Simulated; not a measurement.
WC:
```cif
data_CW
_chemical_formula_sum 'W1 C1'
_space_group_name_H-M_alt 'P 1'
_space_group_IT_number 1
_cell_length_a 3.07281
_cell_length_b 3.07281
_cell_length_c 3.07281
_cell_angle_alpha 60.000
_cell_angle_beta 60.000
_cell_angle_gamma 60.000
loop_
_space_group_symop_operation_xyz
  'x, y, z'
loop_
_atom_site_label
_atom_site_type_symbol
_atom_site_fract_x
_atom_site_fract_y
_atom_site_fract_z
_atom_site_occupancy
W1 W 0.00000 0.00000 0.00000 1
C1 C 0.50000 0.50000 0.50000 1
```

Relaxed with PBEsol.

Task: Decompose the optical modes at the zone centre into irreducible representations, and say which are infrared and Raman allowed.

Result: Point group m-3m: Γ_opt = T1u. Infrared: T1u. Raman: none.

Task: Assign frequencies (DFPT, PBEsol (plane waves, PAW)).

Result: T1u 416 cm⁻¹.

Space group Fm-3m (rock salt). The workflow started from a Materials Project entry (that database holds measured and hypothetical structures alike); the Crystallography Open Database copy checked does not list it. It is not the phase usual at ambient conditions (space group No. 187). Symmetry was held in the PBEsol relaxation; its stability against distortions is not shown here. No spin polarisation was allowed. Its formation energy is positive at this level, so the cell may be metastable or incomplete. As this level gives no gap, phonon frequencies hold no LO–TO term and depend on the k-mesh and smearing (Fermi–Dirac, 0.1 eV here). Spin–orbit coupling is left out wherever it is not named.

Potentials: the earlier of the program's two PAW sets. The files were generated under PBE; for other functionals the program regenerates the frozen cores, and for LDA and PBEsol the local potential too.
